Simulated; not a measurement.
## Quadrupolar parameters in Ba3Al3N5

The cell is a computed structure from the Materials Project (it need not be an observed phase).

```
CELL_PARAMETERS angstrom
5.94966 0.00000 0.00000
-0.87415 7.58499 0.00000
-1.68642 -3.07229 8.15553
ATOMIC_POSITIONS crystal
Ba 0.81082 0.42706 0.60995
Ba 0.18918 0.57293 0.39005
Ba 0.66605 0.85701 0.88019
Ba 0.33395 0.14299 0.11981
Ba 0.66115 0.66076 0.21591
Ba 0.33885 0.33924 0.78409
Al 0.91622 0.31983 0.97725
Al 0.08378 0.68017 0.02275
Al 0.69796 0.97020 0.57983
Al 0.30203 0.02980 0.42017
Al 0.09886 0.89197 0.70756
Al 0.90114 0.10804 0.29244
N 0.93594 0.11145 0.78084
N 0.06406 0.88855 0.21916
N 0.82128 0.74445 0.54443
N 0.17872 0.25555 0.45557
N 0.78114 0.51596 0.92191
N 0.21886 0.48404 0.07809
N 0.36943 0.95203 0.61001
N 0.63057 0.04797 0.38999
N 0.18686 0.78211 0.86989
N 0.81314 0.21789 0.13011
```

Atom numbers follow the list; atoms alike are taken as one site, whose name carries the number of the first.

All values are calculated (DFT, PBE, plane waves and PAW, scalar-relativistic, 420 eV cutoff, Γ-centred 5×4×4 k-points, Fermi–Dirac smearing 0.02 eV), not measured.

Conventions: |V_zz| ≥ |V_yy| ≥ |V_xx|, η = (V_xx − V_yy)/V_zz, C_Q = eQV_zz/h. ν_Q = 3|C_Q|/[2I(2I − 1)].

¹³⁷Ba: I = 3/2, Q = 236.0 mb; 27Al: I = 5/2, Q = 146.6 mb; 14N: I = 1, Q = 20.44 mb. Q values from Pyykkö, Mol. Phys. 116, 1328 (2018).

```
site  atoms (order as listed)                                                                       first shell  C_Q (MHz)     η  ν_Q (MHz)
 Ba1                     1, 2  6 N at 2.66–3.32 Å; also 5 Al at 3.26–3.57 Å, 4 Ba at 3.47–3.69 Å, 1 N at 3.67 Å        126  0.71       62.9
 Ba3                     3, 4                 8 N at 2.82–3.38 Å; also 6 Al at 3.09–3.51 Å, 3 Ba at 3.58–3.75 Å       77.6  0.62       38.8
 Ba5                     5, 6                                                                5 N at 2.67–2.91 Å       -131  0.97       65.7
 Al7                     7, 8                                                                4 N at 1.93–1.98 Å      -5.38  0.35      0.807
 Al9                    9, 10                                                                4 N at 1.91–2.02 Å       7.04  0.88       1.06
Al11                   11, 12                                                                4 N at 1.91–2.04 Å      -5.84  0.76      0.875
 N13                   13, 14                                     3 Al at 1.95–2.02 Å; also 3 Ba at 2.79–3.32 Å      -1.19  0.63       1.79
 N15                   15, 16                          2 Al at 1.91–1.93 Å, angle 88°; also 4 Ba at 2.66–3.17 Å       1.01  0.35       1.52
 N17                   17, 18                          2 Al at 1.93–1.94 Å, angle 88°; also 4 Ba at 2.67–2.88 Å      0.973  0.34       1.46
 N19                   19, 20                                     3 Al at 1.95–2.04 Å; also 3 Ba at 2.86–3.03 Å      0.890  0.93       1.33
 N21                   21, 22                         2 Al at 1.91–1.93 Å, angle 146°; also 4 Ba at 2.82–3.23 Å     -0.785  0.40       1.18
```

Without spin–orbit coupling (the program notes it for Ba) the gradients can shift by some per cent, and by up to a factor of two, as the program warns. Where η is near 1 the sign of V_zz means little.

The run behind this (22 atoms in its input) took 1.9 min of wall time on 2 threads of Arm Neoverse V1, with a peak memory of 1.4 GiB. Command: `dft run input.yaml --threads 2 --pin off --max-ram 5120MiB --backend cpu --events-out ev --progress --plain --runs-dir out`. The host was shared with other jobs. The program was a development build.
